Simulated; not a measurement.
TiN (rock salt, space group No. 225) at seven volumes, r²SCAN in a plane-wave PAW code, scaled uniformly. One row is withheld.

| V (Å³/atom) | P (GPa) |
|---|---|
| 8.624 | ? |
| 8.908 | 20.82 |
| 9.192 | 9.59 |
| 9.477 | -0.01 |
| 9.761 | -8.22 |
| 10.045 | -15.25 |
| 10.330 | -21.26 |

Q: Fit the shown pressures and predict the withheld one.

A: P = (3/2)B₀(x^(7/2) − x^(5/2))[1 + (3/4)(B′ − 4)(x − 1)] with x = (V₀/V)^(2/3). Least squares on the six rows gives V₀ = 9.476 Å³/atom, B₀ = 296 GPa, B′ = 4.21. At V = 8.624, x = 1.0648 and P = 34.02 GPa. The run itself gave 33.96 GPa.

Space group Fm-3m (rock salt). Symmetry was held in the r²SCAN relaxation. No spin polarisation was allowed. The volume moved by -19 % from the start of the relaxation.

Potentials: the later of the program's two PAW sets.
